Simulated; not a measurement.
Monolayer Cr₂F₂N (M2XT2 MXene-type, started with F on the hcp sites over N but relaxed to the fcc sites over the far-side Cr, C2/m in the vacuum cell, 10 atoms) under equal strain ε along x and y, atoms relaxed, PBE in a plane-wave PAW code. Strained cells keep size and symmetry, so buckling is not allowed; words on stability below refer to the unstrained layer.

```
ε (%)  tension xx (N/m)
-----  ----------------
-4                -6.61
-2                -2.72
0                  0.00
2                     ?
4                  6.93
```

Question: Fit the shown tensions and predict the withheld one.

Answer: A parabola gives σ = 0.27 + 167.0ε + (-42)ε² N/m, whose slope is only a rough guide to C11 + C12: between -2% and 0 the Cr moments jump from 2.82 to 2.99 μB and the F atoms shift in the plane, so the points seem to span two states. At ε = 0.02 that is 3.59 N/m. The run itself gave 3.61 N/m. The fit misses the unstrained point by 0.27 N/m, so such close agreement is partly luck.

The layer was typed in or built on a layer type; whether it exists free-standing was not checked. Symmetry was held in the PBE relaxation, as lowered by the spin order; whether a distortion lowers the energy is not shown. The final state is antiferromagnetic, chosen from 4 collinear starts compared on coarse meshes in the starting structure, with F still over N, and not compared again after F moved (ties went to the first, and starts can fall back to one state), not a proven ground state. The program gave a warning on the electronic state, which may not be the lowest. No Hubbard U is applied.

Potentials: the later of the program's two PAW sets.
